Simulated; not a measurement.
TaSnO3 (Pm-3m): electronic heat capacity and spin susceptibility from the density of states

These are results of DFT r2SCAN, scalar-relativistic, plane waves, PAW, not measurements.

Plane waves to 500 eV, a k mesh through Γ of 10×10×10 on the computed 5-atom cell and Gaussian smearing (0.10 eV); no spin polarisation.

Relaxed cell: Pm-3m, a = 4.040 Å, b = 4.040 Å, c = 4.040 Å, α = 90.00°, β = 90.00°, γ = 90.00°, 5 atoms in the primitive cell. Whether it is the stable form of this composition wasn't checked.

The density of states at the Fermi level is 2.606 states/eV in the cell of 5 atoms (1 formula unit; both spins, tetrahedra on a 15×15×15 mesh). Averaged over bins of 0.1 eV the density runs from 1.5 to 2.6 states/eV within 0.2 eV of the Fermi level, so the figure hangs on the exact place of that level.

Task: What Sommerfeld coefficient and Pauli susceptibility does this give?

Result: Per formula unit N(E_F) = 2.606 states/eV. γ = (π²/3) k_B² N(E_F) N_A = 2.357 mJ/(mol K²) per state/eV, so γ = 6.1 mJ/(mol K²), a mole of formula units. χ_P = μ_B² N(E_F) N_A = 3.23×10⁻⁵ emu/mol per state/eV gives 8.4×10⁻⁵ emu/mol. This is the bare band result: a measured γ of the same phase is as a rule larger by a factor 1 + λ from phonons and spin fluctuations, the spin part of χ is larger by the Stoner factor, and a measured χ also holds orbital and core terms. N(E_F) at one energy is sensitive to the mesh where the density of states has sharp peaks.

Spin-orbit coupling is left out, which matters for the bands of heavy elements. Spin polarisation was left out, and a magnetic state may lie lower.

Symmetry holds off the tilts and polar distortions that many cubic perovskites undergo.

Cost: 1 run of about 1.4 core-minutes, on Arm Neoverse V1 (shared hosts).